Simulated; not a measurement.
TlI:
```cif
data_ITl
_chemical_formula_sum 'Tl1 I1'
_space_group_name_H-M_alt 'P 1'
_space_group_IT_number 1
_cell_length_a 4.06288
_cell_length_b 4.06288
_cell_length_c 4.06288
_cell_angle_alpha 90.000
_cell_angle_beta 90.000
_cell_angle_gamma 90.000
loop_
_space_group_symop_operation_xyz
  'x, y, z'
loop_
_atom_site_label
_atom_site_type_symbol
_atom_site_fract_x
_atom_site_fract_y
_atom_site_fract_z
_atom_site_occupancy
Tl1 Tl 0.00000 0.00000 0.00000 1
I1 I 0.50000 0.50000 0.50000 1
```

Relaxed with LDA.

Task: Decompose the optical modes at the zone centre into irreducible representations, and say which are infrared and Raman allowed.

Result: Point group m-3m: Γ_opt = T1u. Infrared: T1u. Raman: none.

Task: Assign frequencies (DFPT, the unnamed program at the LDA level (PAW); without the LO–TO term).

Result: T1u 38 cm⁻¹.

Space group Pm-3m (CsCl type). The workflow started from a Materials Project entry (that database holds measured and hypothetical structures alike); the Crystallography Open Database files this formula in space group No. 221, but the cells were not matched. Its standing as an ambient phase is unchecked. Symmetry was held in the LDA relaxation; phonons on a q-mesh show no instability. Scalar-relativistic: spin–orbit coupling is off unless named, which matters more the heavier the elements.

Potentials: the later of the program's two PAW sets.
